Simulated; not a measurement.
Monolayer MoH2 (1T, P-3m1 in the vacuum cell, 3 atoms) is relaxed with plane-wave PAW PBE. What in-plane lattice and thickness result?

a = 2.759 Å; 2.23 Å between the outermost nuclei.

Electronic character: metallic. Work function: 4.76 eV. Gap with spin–orbit coupling: none.

The layer was typed in or built on a layer type; whether it exists free-standing was not checked. The PBE relaxation kept the symmetry of its start; its stability against distortions is not shown here. The run is not spin-polarised. Scalar-relativistic: spin–orbit coupling is off unless named, which matters more the heavier the elements.

Potentials: the later of the program's two PAW sets.
